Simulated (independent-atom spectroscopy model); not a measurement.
Microprobe k-ratios of Cs₂ZrF₆

Material: Cs₂ZrF₆, density 4.388 g/cm³ (from a cell in the Crystallography Open Database). k-ratios are calculated against notional pure-element standards by Monte Carlo with 8000 tracks; absorption is included, secondary fluorescence is not, and H to Be give no line. Absorption of lines under 1 keV comes from tables that are poor there, so their k-ratios are uncertain by tens of per cent; lines near an edge of the matrix are ill-defined too.

Beam 20 keV at normal incidence, take-off angle 40°.

```tsv
line	mass share (%)	k-ratio	k / mass fraction	escaping fraction	mean depth (nm)
Cs Lα	56.4	0.508	0.90	0.87	590
Zr Lα	19.4	0.142	0.73	0.55	650
F Kα	24.2	0.0580	0.24	0.12	700
```

Run: 0.78 s of CPU time on 1 thread of Intel(R) Xeon(R) Processor @ 2.60GHz (shared host), peak memory 0.87 GiB. The time includes the standards where they had not yet been cached.
